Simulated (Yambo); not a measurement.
Yambo run on CsCdBr3 (cubic perovskite, space group Pm-3m, No. 221). The wavefunctions are PBEsol (pw.x of Quantum ESPRESSO, ONCV potentials, no spin-orbit coupling) ones on a 2×2×2 mesh (25 occupied bands); a = 5.530 Å, b = 5.530 Å, c = 5.530 Å, α = 90.00°, β = 90.00°, γ = 90.00°.

Yambo input:

```
rim_cut
gw0
dyson
el_el_corr
HF_and_locXC
ppa
em1d
RandQpts= 1000000
RandGvec= 1 Ry
EXXRLvcs= 102 Ry
VXCRLvcs= 408 Ry
Chimod= "HARTREE"
% BndsRnXp
 5 | 307 |
%
NGsBlkXp= 8 Ry
% LongDrXp
 1.0 | 1.0 | 1.0 |
%
PPAPntXp= 27.2114 eV
% GbndRnge
 1 | 108 |
%
GTermKind= "none"
DysSolver= "n"
ExtendOut
% QPkrange
 1 | 1 | 25 | 26 |
 4 | 4 | 25 | 25 |
%
```

k points by index: 1 = Γ, 4 = R.

The o-*.qp file then holds:

```
#    K-point    Band    Eo [eV]    E [eV]    E-Eo [eV]    Vxc [eV]    Vnlxc [eV]    Sc|Eo [eV]    Sc|E [eV]    dSc/dw|Eo [eV]    Re(Z)    Im(Z)
#
    1    25    -0.366334    -0.905868    -0.539534    -12.87199    -16.51618    2.961952    3.104654    -7.195151    0.790875    -0.001596
    1    26    0.675119    1.624497    0.949378    -12.12289    -7.991220    -2.964706    -3.182296    -6.235907    0.813558    -0.001349
    4    25    0.000000    -0.581183    -0.581183    -12.93779    -16.70071    3.028425    3.181738    -7.176357    0.791307    -0.001589
```
(The two width columns are left out.) Convergence of these settings isn't established.

Geometry of the Materials Project entry, not relaxed at this level.
